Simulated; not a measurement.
One crystal and one scan (energy against volume) at two levels, PBEsol (plane waves to 420 eV, PAW, scalar-relativistic) and PBE (plane waves to 420 eV, PAW, scalar-relativistic), each from its own relaxed cell and on its own mesh. The cell shown is that of PBEsol.

hypothetical Pd (diamond)

```
Pd
1.0
    0.00000     2.84263     2.84263
    2.84263     0.00000     2.84263
    2.84263     2.84263     0.00000
Pd
2
Direct
  0.75000   0.75000   0.75000
  0.50000   0.50000   0.50000
```

This relaxed cell (volume V₀) is scaled evenly in all directions, its shape held. Symmetry pins the atoms to their sites.

E stands for the smeared free energy. Pd is run without spin polarisation. Pd was placed on the diamond prototype; in this space group it isn't among the measured cells at hand, so it is a hypothetical phase, unless it forms under other conditions; the measured ambient cells at hand have space group No. 225. Pd was relaxed with its symmetry unable to fall. Percentages come from the unrounded values. Both scans cover V/V₀ from 0.940 to 1.060.

Results of PBEsol:

| Quantity | Value |
|---|---|
| Lattice constant a (Å) | 5.685 |
| Pressure at the smallest volume (GPa) | 6.1 |
| Energy cost of the largest compression (meV/atom) | 25 |
| Energy cost of the largest expansion (meV/atom) | 19 |
| Bulk modulus B₀ (third-order Birch-Murnaghan fit) (GPa) | 83.6 |
| Pressure for 5 % compression (fit) (GPa) | 4.9 |

Question: Estimate the PBE values.

Answer: 
| quantity | PBE | PBEsol − PBE |
|---|---|---|
| Lattice constant a (Å) | 5.809 | -0.124 (-2.1 %) |
| Pressure at the smallest volume (GPa) | 4.8 | +1.3 (+27 %) |
| Energy cost of the largest compression (meV/atom) | 21 | +4 (+19 %) |
| Energy cost of the largest expansion (meV/atom) | 16 | +3 |
| Bulk modulus B₀ (third-order Birch-Murnaghan fit) (GPa) | 65.9 | +17.7 (+27 %) |
| Pressure for 5 % compression (fit) (GPa) | 3.9 | +1.0 (+27 %) |

PBEsol gives the higher value for: pressure at the smallest volume; energy cost of the largest compression; energy cost of the largest expansion; bulk modulus B₀; pressure for 5 % compression. PBEsol gives the lower value for: lattice constant a. Neither level is exact: the differences show how much the result hangs on the functional.

(A scan under strain: stresses follow from slopes of the energy per volume, elastic moduli from its curvatures.)
